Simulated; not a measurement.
Values for one crystal, relaxed and computed with DFT-r²SCAN with PAW potentials; other levels are named.

| Property | Value |
|---|---|
| Volume per atom | 29.85 Å³ |
| Band gap | 2.25 eV (indirect) |
| Formation energy from the elements (no fitted shifts) | -2.11 eV/atom |
| Conduction-band minimum | at F (3 equivalent valleys) |
| Hole effective mass, band 1 of 2 at the edge | 0.83 along x, 2.8 along z (mₑ) |
| Hole effective mass, band 2 of 2 at the edge | 0.26 along x, 2.8 along z (mₑ) |
| Electron effective mass | 0.30, 0.47, 1.4 mₑ (principal values) |

Question: Which compound is it?
A) GaGeTe, R-3m (Ga on 6c, Ge on 6c, Te on 6c)
B) CsGdS2, R-3m (Cs on 3a, Gd on 3b, S on 6c)
C) CsNiPdF5, Imma (Pearson symbol oI32)
D) Cs2TcF6, P-3m1 (Cs on 2d, Tc on 1a, F on 6i)

Answer: B, CsGdS2, R-3m (Cs on 3a, Gd on 3b, S on 6c)

The workflow started from an entry of the Crystallography Open Database (COD, 293 K), which files this formula under 2 space groups. Its standing as an ambient phase is unchecked. The r²SCAN relaxation kept the symmetry of its start; whether a distortion lowers the energy is not shown. Magnetic state: ferromagnetic, the only order run, not a proven ground state. The cell computed holds one magnetic atom, so no antiferromagnetic order was within reach. The 4f shell is half filled (7 μB per cell), with every majority-spin 4f orbital occupied, so this spin state leaves no choice of 4f orbital occupation. No Hubbard U is applied. The references are the lowest solids computed at this level, not always the standard phases. Spin–orbit coupling is left out wherever it is not named.

Potentials: the later of the program's two PAW sets.
